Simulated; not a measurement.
**Screening candidate structures of LaHfO**

Computed with DFT PBE, scalar-relativistic, plane waves, PAW. Each cell gets a short relaxation within its symmetry: 420 eV, a coarse mesh through Γ, smearing of 0.2 eV, at most 16 steps to 0.08 eV/Å and 0.8 GPa. No spin polarisation. Energies are free energies per atom, good to about 0.1 eV/atom between metallic cells, end volumes are rough, and groups of ends are read at 0.1 Å.

The candidates are structure types from databases with the species swapped, cells proposed by chemical analogy and random cells on Wyckoff sites, with guessed sizes.

| # | made from | sites | V start (Å³/atom) |
| --- | --- | --- | --- |
| 1 | LaSnAu cell (P6_3mc) | La 2a; Hf 2b; O 2b | 19.9 |
| 2 | random sites (P3m1) | La 1a; Hf 1c; O 1a | 23.4 |
| 3 | proposed by analogy (P-3m1) | La 2d; Hf 2d; O 2d | 18.9 |
| 4 | CeAgPb cell (P6_3mc) | La 2b; Hf 2a; O 2b | 19.5 |
| 5 | proposed by analogy (P4/nmm) | La 2c; Hf 2c; O 2a | 18.9 |
| 6 | random sites (P4mm) | La 1b, 1a; Hf 1b, 1b; O 2c | 22.2 |
| 7 | random sites (P2/m) | La 1e; Hf 1c; O 1d | 24.6 |
| 8 | random sites (P-1) | La 1g; Hf 1c; O 1b | 23.4 |
| 9 | DyZnSi cell (P-6m2) | La 1b; Hf 1e; O 1d | 20.8 |
| 10 | random sites (P-6m2) | La 1e, 1c; Hf 2i; O 2g | 21.1 |
| 11 | random sites (Immm) | La 2c; Hf 2b; O 2d | 23.8 |
| 12 | random sites (Immm) | La 2d; Hf 2b; O 2a | 24.3 |
| 13 | CuAgSe cell (Pmmn) | La 2b; Hf 2a; O 2a | 17.1 |
| 14 | YZnSi cell (P-6m2) | La 1a; Hf 1f; O 1d | 21.8 |
| 15 | random sites (P4/mmm) | La 1d; Hf 1a; O 1b | 19.7 |
| 16 | random sites (P2/m) | La 1a; Hf 1b; O 1c | 20.8 |
| 17 | LaCuSi cell (P-6m2) | La 1a; Hf 1d; O 1f | 21.6 |
| 18 | proposed by analogy (P-3m1) | La 2d; Hf 2d; O 2c | 18.9 |
| 19 | proposed by analogy (P3m1) | La 1b; Hf 1c; O 1a | 18.9 |
| 20 | random sites (P4/nmm) | La 2b; Hf 2a; O 2c | 22.4 |
| 21 | random sites (P4mm) | La 1b; Hf 1a; O 1a | 22.1 |
| 22 | random sites (P6mm) | La 1a; Hf 1a; O 1a | 22.5 |

**Question.** Which candidates end lowest after the short relaxation, and how do the others rank?

**Answer.** The lowest end has space group P4/mmm (No. 123) and 19.7 Å³/atom; candidates 15 and 21 both fall into it. The lowest start before relaxing, candidate 18, ends 0.19 eV/atom higher, so unrelaxed energies would have misled.

| # | E start (eV/atom) | E end (eV/atom) | end group | V end (Å³/atom) | finished | same end as |
| --- | --- | --- | --- | --- | --- | --- |
| 21 | 2.71 | 0.00 | P4/mmm | 19.7 | yes | - |
| 15 | 1.75 | 0.03 | P4/mmm | 19.9 | yes | 21 |
| 2 | 2.24 | 0.19 | P-6m2 | 21.9 | yes | - |
| 18 | 0.34 | 0.19 | P-3m1 | 20.0 | yes | - |
| 13 | 1.62 | 0.21 | Pmmn | 22.5 | yes | - |
| 7 | 1.18 | 0.22 | Pmmm | 18.6 | yes | - |
| 5 | 0.96 | 0.23 | P4/nmm | 23.9 | yes | - |
| 19 | 0.35 | 0.30 | P3m1 | 20.0 | yes | - |
| 3 | 0.87 | 0.31 | P-3m1 | 24.1 | yes | - |
| 1 | 1.62 | 0.39 | P6_3mc | 19.0 | stopped early | - |
| 17 | 1.19 | 0.50 | P-6m2 | 23.4 | yes | - |
| 14 | 1.23 | 0.50 | P-6m2 | 23.4 | yes | 17 |
| 4 | 1.80 | 0.53 | P6_3mc | 19.8 | stopped early | - |
| 6 | 1.77 | 0.62 | P4mm | 26.3 | stopped early | - |
| 12 | 0.72 | 0.65 | Immm | 25.4 | yes | - |
| 22 | 3.00 | 0.71 | P6mm | 24.4 | yes | - |
| 11 | 2.61 | 0.74 | Immm | 22.1 | stopped early | - |
| 8 | 2.82 | 0.87 | P-1 | 18.5 | stopped early | - |
| 9 | 1.50 | 0.98 | P-6m2 | 27.1 | yes | - |
| 20 | 1.90 | 0.98 | P4/nmm | 26.3 | yes | - |
| 16 | 2.97 | 0.99 | P4/mmm | 26.5 | stopped early | - |
| 10 | 2.90 | 2.19 | P-6m2 | 24.8 | yes | - |

Energies count from the lowest end; groups are read at 0.1 Å. Cells stopped early, at the step cap or the time limit, are upper bounds. Ends are matched loosely, so a merged end can be a slightly distorted copy, and ends listed apart can be strained forms of one structure.

Spin–orbit coupling, which can matter for Hf, is left out. A magnetic state wasn't ruled out in cells without spin, among them P-6m2. The runs shown took about 30 CPU minutes on Intel(R) Xeon(R) Platinum 8259CL CPU @ 2.50GHz (Skylake/Cascade Lake), a shared host. Some types were kept out of the candidates beforehand, so the set may lack a known form.
